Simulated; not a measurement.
A relaxation computed with an electronic-structure code, from input to last step.

```yaml
crystal:
  lattice:
    - [3.5115428289, 0.0, 0.0]
    - [-1.7557714145, 3.0410852963, 0.0]
    - [0.0, 0.0, 5.0164901763]
  atoms:
    - { symbol: Ti, position: [0.0, 0.0, 0.0] }
    - { symbol: Ti, position: [0.0, 0.0, 0.5] }
    - { symbol: Cr, position: [0.3333333333, 0.6666666667, 0.25] }
    - { symbol: Cr, position: [0.6666666667, 0.3333333333, 0.75] }
basis:
  ecutwfc: 420
kpoints:
  mp_grid: { grid: [6, 6, 4] }
hamiltonian:
  xc: pbe
scf:
  occupations: { method: gaussian, width: 0.1 }
  lower_state_search: "off"
output:
  forces: true
  stress: true
  eigenvalues: true
relax:
  adjacent_minimum: "off"
  f_tol: 0.04
  max_steps: 70
  cell: { stress_tol: 0.4 }
```

```bash
dft run input.yaml --threads 1 --pin off --max-ram 2560MiB --backend cpu --events-out ev --progress --plain --runs-dir out
```

The calculation used an electronic-structure code, DFT PBE, scalar-relativistic, plane waves, PAW.

Of 25 frames 10 are shown, positions in Å and forces in eV/Å; the SCF threshold varies from step to step. Steps run on the plane waves of an earlier cell, with a Pulay correction in the pressure. The basis is chosen afresh for the last frame, the zero of the energies, and at times for earlier ones too; energy and pressure step there, also at an unchanged geometry. Here that happened at steps 10 (-142 meV/atom, 10.8 GPa), 16 (-9 meV/atom, 1.2 GPa); the frames before carry an error of that size.

```xyz
4
Lattice="3.5115 0.0000 0.0000 -1.7558 3.0411 0.0000 0.0000 0.0000 5.0165" Properties=species:S:1:pos:R:3:forces:R:3 pbc="T T T" step=1 free_energy_over_end_meV_per_atom=911.48 pressure_GPa=28.07
Ti    0.0000    0.0000    0.0000    0.0000    0.0000    0.0000
Ti    0.0000    0.0000    2.5082    0.0000    0.0000    0.0000
Cr    0.0000    2.0274    1.2541    0.0000    0.0000    0.0000
Cr    1.7558    1.0137    3.7624    0.0000    0.0000    0.0000
4
Lattice="3.5053 0.0000 0.0000 -1.7527 3.0357 0.0000 0.0000 0.0000 5.7591" Properties=species:S:1:pos:R:3:forces:R:3 pbc="T T T" step=4 free_energy_over_end_meV_per_atom=603.31 pressure_GPa=2.51
Ti    0.0000    0.0000    0.0000    0.0000    0.0000    0.0000
Ti    0.0000    0.0000    2.8795    0.0000    0.0000    0.0000
Cr    0.0000    2.0238    1.4398    0.0000    0.0000    0.0000
Cr    1.7527    1.0119    4.3193    0.0000    0.0000    0.0000
4
Lattice="3.3407 0.0000 0.0000 -1.6704 2.8932 0.0000 0.0000 0.0000 6.2547" Properties=species:S:1:pos:R:3:forces:R:3 pbc="T T T" step=6 free_energy_over_end_meV_per_atom=476.92 pressure_GPa=-2.99
Ti    0.0000    0.0000    0.0000    0.0000    0.0000    0.0000
Ti    0.0000    0.0000    3.1273    0.0000    0.0000    0.0000
Cr    0.0000    1.9288    1.5637    0.0000    0.0000    0.0000
Cr    1.6704    0.9644    4.6910    0.0000    0.0000    0.0000
4
Lattice="3.0810 0.0000 0.0000 -1.5405 2.6682 0.0000 0.0000 0.0000 6.6821" Properties=species:S:1:pos:R:3:forces:R:3 pbc="T T T" step=9 free_energy_over_end_meV_per_atom=376.13 pressure_GPa=-0.10
Ti    0.0000    0.0000    0.0000    0.0000    0.0000    0.0000
Ti    0.0000    0.0000    3.3411    0.0000    0.0000    0.0000
Cr    0.0000    1.7788    1.6705    0.0000    0.0000    0.0000
Cr    1.5405    0.8894    5.0116    0.0000    0.0000    0.0000
4
Lattice="3.0165 0.0000 0.0000 -1.5082 2.6123 0.0000 0.0000 0.0000 7.1775" Properties=species:S:1:pos:R:3:forces:R:3 pbc="T T T" step=12 free_energy_over_end_meV_per_atom=94.29 pressure_GPa=3.88
Ti    0.0000    0.0000    0.0000    0.0000    0.0000    0.0000
Ti    0.0000    0.0000    3.5887    0.0000    0.0000    0.0000
Cr    0.0000    1.7416    1.7944    0.0000    0.0000    0.0000
Cr    1.5082    0.8708    5.3831    0.0000    0.0000    0.0000
4
Lattice="2.9136 0.0000 0.0000 -1.4568 2.5233 0.0000 0.0000 0.0000 7.6744" Properties=species:S:1:pos:R:3:forces:R:3 pbc="T T T" step=14 free_energy_over_end_meV_per_atom=22.96 pressure_GPa=2.03
Ti    0.0000    0.0000    0.0000    0.0000    0.0000    0.0000
Ti    0.0000    0.0000    3.8372    0.0000    0.0000    0.0000
Cr    0.0000    1.6822    1.9186    0.0000    0.0000    0.0000
Cr    1.4568    0.8411    5.7558    0.0000    0.0000    0.0000
4
Lattice="2.8914 0.0000 0.0000 -1.4457 2.5040 0.0000 0.0000 0.0000 7.8992" Properties=species:S:1:pos:R:3:forces:R:3 pbc="T T T" step=17 free_energy_over_end_meV_per_atom=8.12 pressure_GPa=0.43
Ti    0.0000    0.0000    0.0000    0.0000    0.0000    0.0000
Ti    0.0000    0.0000    3.9496    0.0000    0.0000    0.0000
Cr    0.0000    1.6694    1.9748    0.0000    0.0000    0.0000
Cr    1.4457    0.8347    5.9244    0.0000    0.0000    0.0000
4
Lattice="2.8361 0.0000 0.0000 -1.4180 2.4561 0.0000 0.0000 0.0000 8.2096" Properties=species:S:1:pos:R:3:forces:R:3 pbc="T T T" step=20 free_energy_over_end_meV_per_atom=4.94 pressure_GPa=0.69
Ti    0.0000    0.0000    0.0000    0.0000    0.0000    0.0000
Ti    0.0000    0.0000    4.1048    0.0000    0.0000    0.0000
Cr    0.0000    1.6374    2.0524    0.0000    0.0000    0.0000
Cr    1.4180    0.8187    6.1572    0.0000    0.0000    0.0000
4
Lattice="2.7962 0.0000 0.0000 -1.3981 2.4216 0.0000 0.0000 0.0000 8.4604" Properties=species:S:1:pos:R:3:forces:R:3 pbc="T T T" step=22 free_energy_over_end_meV_per_atom=0.19 pressure_GPa=0.46
Ti    0.0000    0.0000    0.0000    0.0000    0.0000    0.0000
Ti    0.0000    0.0000    4.2302    0.0000    0.0000    0.0000
Cr    0.0000    1.6144    2.1151    0.0000    0.0000    0.0000
Cr    1.3981    0.8072    6.3453    0.0000    0.0000    0.0000
4
Lattice="2.7906 0.0000 0.0000 -1.3953 2.4167 0.0000 0.0000 0.0000 8.5066" Properties=species:S:1:pos:R:3:forces:R:3 pbc="T T T" step=25 free_energy_over_end_meV_per_atom=0.00 pressure_GPa=0.22
Ti    0.0000    0.0000    0.0000    0.0000    0.0000    0.0000
Ti    0.0000    0.0000    4.2533    0.0000    0.0000    0.0000
Cr    0.0000    1.6111    2.1267    0.0000    0.0000    0.0000
Cr    1.3953    0.8056    6.3800    0.0000    0.0000    0.0000
```

The start puts this composition into another compound's structure type, which needn't suit it. At the end the space group is P6_3/mmc (tolerance 0.05 Å).

The run took 39 s on 1 thread of Intel(R) Xeon(R) 6975P-C (Granite Rapids), on a shared host, peak memory 0.39 GiB.

The k mesh is coarse. Spin polarisation was left out, and a magnetic state may lie lower.